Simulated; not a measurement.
Is this AlGa₃O₆ stable against decomposition?

Theory: DFT PBE, scalar-relativistic, plane waves, PAW. Settings: cutoff 420 eV, Γ-centred meshes spaced at most about 0.3 Å⁻¹ (2π included), Gaussian smearing. No spin polarisation.

Formation energies are uncorrected and refer to the elements' standard structures at the same level (O₂ as a molecule).

Temperature and zero-point effects are left out.

The competitors are the elements and 10 reference phases of this chemical system (from databases or known types, among them Al11O18, Al2O, Al2O3, Al2O5, Al3Ga, AlGa3, AlO2, Ga2O), relaxed at the same level; some compounds that the Crystallography Open Database lists (AlO) aren't among them, so the margin is a lower bound.

The candidate was reached from: Al/Ga ordered on a cell of Al2O3.

Space group P1 (No. 1). a = 3.054 Å, b = 4.955 Å, c = 8.028 Å, α = 78.85°, β = 86.82°, γ = 83.23°
| atom | site | symmetry | x | y | z |
| --- | --- | --- | --- | --- | --- |
| Al | 1a | 1 | 0.6227 | 0.3323 | 0.1004 |
| Ga | 1a | 1 | 0.2859 | 0.9602 | 0.8421 |
| Ga | 1a | 1 | 0.2119 | 0.8020 | 0.2830 |
| Ga | 1a | 1 | 0.7521 | 0.4814 | 0.6454 |
| O | 1a | 1 | 0.7161 | 0.6967 | 0.4088 |
| O | 1a | 1 | 0.3693 | 0.6789 | 0.0792 |
| O | 1a | 1 | 0.2905 | 0.2743 | 0.6342 |
| O | 1a | 1 | 0.8178 | 0.7628 | 0.7628 |
| O | 1a | 1 | 0.7336 | 0.1776 | 0.9202 |
| O | 1a | 1 | 0.1315 | 0.1907 | 0.2122 |

Question: Into what would it decompose?

Answer: Its formation energy is -2.034 eV/atom. The lowest competing mixture at this composition is this:

```
phase     space group             source  share of atoms  ΔE_f (eV/atom)
Al2O3  R-3c (No. 167)  Materials Project          0.2500          -2.978
Ga2O3   C2/m (No. 12)  Materials Project          0.7500          -1.823
```

The mixture lies at -2.112 eV/atom, and the candidate lies at least 78 meV/atom above it. The candidate matches no cell in the subsets of the Crystallography Open Database and the Materials Project at hand. Checks: phonons real on a 2×2×1 q mesh, imaginary between its points (to 24i cm⁻¹, which can come from the interpolation).
